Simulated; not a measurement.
Here is the system:

BeS:
Space group F-43m (No. 216); a = b = c = 4.8380 Å, α = β = γ = 90.00°

```
atom  site  symmetry       x       y       z
----  ----  --------  ------  ------  ------
S       4c      -43m  0.2500  0.2500  0.2500
Be      4a      -43m  0.0000  0.0000  0.0000
```
(The calculation used a cell of 2 atoms; values per cell refer to that cell.)

This is the PBEsol-relaxed structure.

### Question
All from PBEsol in a plane-wave PAW code, unless another level is named. Give the largest static χ(2) component.

### Answer
5.0 pm/V.

### Question
And the Born charges (a third of the trace)?

### Answer
S -1.58, Be +1.58 e.

### Question
Give the electronic dielectric constant ε∞ (DFPT).

### Answer
5.38.

The cell was relaxed with PBEsol under the symmetry of its start.

Potentials: the later of the program's two PAW sets.
